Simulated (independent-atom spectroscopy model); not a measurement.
# Nb₂Co₃Si: calculated X-ray and electron spectroscopy data

Density 8.542 g/cm³ (from a DFT-relaxed cell); formula mass 391 g/mol; mass fractions Nb 47.6 %, Co 45.2 %, Si 7.2 %.

**Core-loss edges.** Calculated core-loss signals from Born partial cross sections, each subshell integrated from its own tabulated edge; fine structure, white lines and giant resonances are missing. Listed are K, p, d and f edges from 35 to 3200 eV; where a pair is split by more than 0.35 of the window only the lower edge is given, and overlap of windows is ignored.

Conditions: 300 keV beam, collection semi-angle 10 mrad, window 50 eV.

| edge (eV) | assignment | relative intensity | cross section (b) |
| --- | --- | --- | --- |
| 59 | Co M2,3 | 96.9 | 15700 |
| 99 | Si L2,3 | 100.0 | 48500 |
| 202 | Nb M4,5 | 41.6 | 10100 |
| 361 | Nb M2,3 | 6.8 | 1650 |
| 778 | Co L2,3 | 5.9 | 962 |
| 1839 | Si K | 0.068 | 32.9 |
| 2371 | Nb L3 | 0.14 | 35.0 |

**Photoelectron survey.** Simulated survey. Each area is atoms × Dirac-Hartree-Slater cross section × dipole angular factor (unpolarised light) × TPP-2M mean free path, with flat transmission and tabulated elemental binding energies, so there are no chemical shifts. The TPP-2M gap parameter is set to 0, which shortens the paths if the solid is an insulator. Listed are full shells bound by more than 14 eV, with kinetic energy above 150 eV and area above 1 % of the strongest (a doublet is listed only if both partners pass the cuts on binding and kinetic energy, and then whole if its stronger partner passes 1 %); Auger lines and the 2s levels of N, O and F are left out, and shallow levels are bands in real solids.

Conditions: photon energy 1486.7 eV, 60° between source and analyser.

| binding energy (eV) | assignment | relative intensity |
| --- | --- | --- |
| 30.8 | Nb 4p3/2 | 7.2 |
| 32.6 | Nb 4p1/2 | 3.7 |
| 56.4 | Nb 4s | 3.8 |
| 58.9 | Co 3p3/2 | 17.4 |
| 59.9 | Co 3p1/2 | 9.0 |
| 99.2 | Si 2p3/2 | 2.3 |
| 99.8 | Si 2p1/2 | 1.2 |
| 101.0 | Co 3s | 11.3 |
| 149.7 | Si 2s | 4.3 |
| 202.3 | Nb 3d5/2 | 39.8 |
| 205.0 | Nb 3d3/2 | 27.4 |
| 360.6 | Nb 3p3/2 | 43.0 |
| 376.1 | Nb 3p1/2 | 21.8 |
| 466.6 | Nb 3s | 16.6 |
| 778.1 | Co 2p3/2 | 100.0 |
| 793.2 | Co 2p1/2 | 50.9 |
| 925.1 | Co 2s | 35.2 |

**Electron mean free paths.** Computed with TPP-2M (inelastic) and free-atom Dirac partial waves (elastic, transport); the effective attenuation length for overlayers is L = λ(1 − 0.738 ω) with albedo ω = λ/(λ + λ_tr). The TPP-2M gap parameter is set to 0, which shortens the paths if the solid is an insulator. Both formulas are extrapolated above 2 keV.

TPP-2M valence count per formula unit: 41; free-electron plasmon energy 27.3 eV.

| energy (eV) | inelastic λ (nm) | elastic (nm) | transport (nm) | albedo | attenuation length (nm) |
| --- | --- | --- | --- | --- | --- |
| 200 | 0.574 | 0.274 | 0.761 | 0.430 | 0.392 |
| 655 | 1.19 | 0.516 | 2.30 | 0.342 | 0.891 |
| 700 | 1.25 | 0.535 | 2.47 | 0.336 | 0.940 |
| 1400 | 2.09 | 0.788 | 5.96 | 0.260 | 1.69 |
| 2000 | 2.76 | 0.973 | 9.72 | 0.221 | 2.31 |
| 3000 | 3.81 | 1.25 | 17.4 | 0.180 | 3.31 |
| 7520 | 8.12 | 2.32 | 71.2 | 0.102 | 7.50 |
| 10000 | 10.3 | 2.84 | 111 | 0.085 | 9.67 |

**Photon attenuation.** Mixture-rule values, computed from tabulated elemental coefficients (Elam et al. 2002): photoabsorption, coherent and incoherent scattering.

```csv
hν (keV),μ/ρ (cm²/g),half-value layer (mm),photo (%),coherent (%),incoherent (%)
2.09,1280,0.000634,99.6,0.4,0.0
3.34,949.9,0.000854,99.6,0.4,0.0
8.048,218.1,0.00372,99.0,1.0,0.0
10,124.0,0.00654,98.6,1.4,0.1
50,4.162,0.195,92.6,4.3,3.1
58.6,2.702,0.300,90.1,5.1,4.8
59.54,2.589,0.313,89.8,5.2,5.0
122.1,0.4381,1.85,63.8,8.7,27.5
140.5,0.3309,2.45,55.6,8.9,35.5
150,0.2933,2.77,51.6,8.9,39.4
```
